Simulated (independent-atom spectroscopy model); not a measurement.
## X-ray reflectivity of SnO₂ / Si₃N₄ / Hf / Si

Model calculation of the specular X-ray reflectivity by Parratt recursion with Névot-Croce roughness and Henke factors; no beam divergence or background; θ is the grazing angle of incidence, not 2θ. Photon energy 8047.8 eV; layers from the top.

```
layer  density (g/cm³)  thickness (nm)  roughness of its top (nm)
 SnO₂             6.41               2                       0.18
Si₃N₄             2.78            34.8                       0.67
   Hf            11.81              35                       0.61
   Si             2.33       substrate                       0.48
```

| θ (°) | log₁₀ R |
| --- | --- |
| 0.06 | -0.01 |
| 0.07 | -0.01 |
| 0.08 | -0.02 |
| 0.09 | -0.02 |
| 0.1 | -0.02 |
| 0.11 | -0.02 |
| 0.12 | -0.03 |
| 0.13 | -0.03 |
| 0.14 | -0.03 |
| 0.15 | -0.03 |
| 0.16 | -0.04 |
| 0.17 | -0.04 |
| 0.18 | -0.04 |
| 0.19 | -0.05 |
| 0.2 | -0.05 |
| 0.21 | -0.06 |
| 0.22 | -0.07 |
| 0.23 | -0.08 |
| 0.24 | -0.10 |
| 0.25 | -0.16 |
| 0.26 | -0.50 |
| 0.27 | -0.31 |
| 0.28 | -0.14 |
| 0.29 | -0.14 |
| 0.3 | -0.19 |
| 0.31 | -0.30 |
| 0.32 | -0.38 |
| 0.33 | -0.24 |
| 0.34 | -0.16 |
| 0.35 | -0.15 |
| 0.36 | -0.17 |
| 0.37 | -0.22 |
| 0.38 | -0.30 |
| 0.39 | -0.40 |
| 0.4 | -0.40 |
| 0.41 | -0.34 |
| 0.42 | -0.32 |
| 0.43 | -0.38 |
| 0.44 | -0.51 |
| 0.45 | -0.67 |
| 0.46 | -0.84 |
| 0.47 | -1.19 |
| 0.48 | -1.65 |
| 0.49 | -1.71 |
| 0.5 | -1.58 |
| 0.51 | -1.26 |
| 0.52 | -1.01 |
| 0.53 | -0.93 |
| 0.54 | -1.03 |
| 0.55 | -1.32 |
| 0.56 | -1.79 |
| 0.57 | -2.11 |
| 0.58 | -2.24 |
| 0.59 | -2.86 |
| 0.6 | -2.27 |
| 0.61 | -1.63 |
| 0.62 | -1.37 |
| 0.63 | -1.34 |
| 0.64 | -1.48 |
| 0.65 | -1.75 |

The reflectivity stays below one half from 0.39° on. Away from its ends the grid shows 5 minima deeper than 0.02 in log₁₀ R, and log₁₀ R is -1.7 at 0.65°.
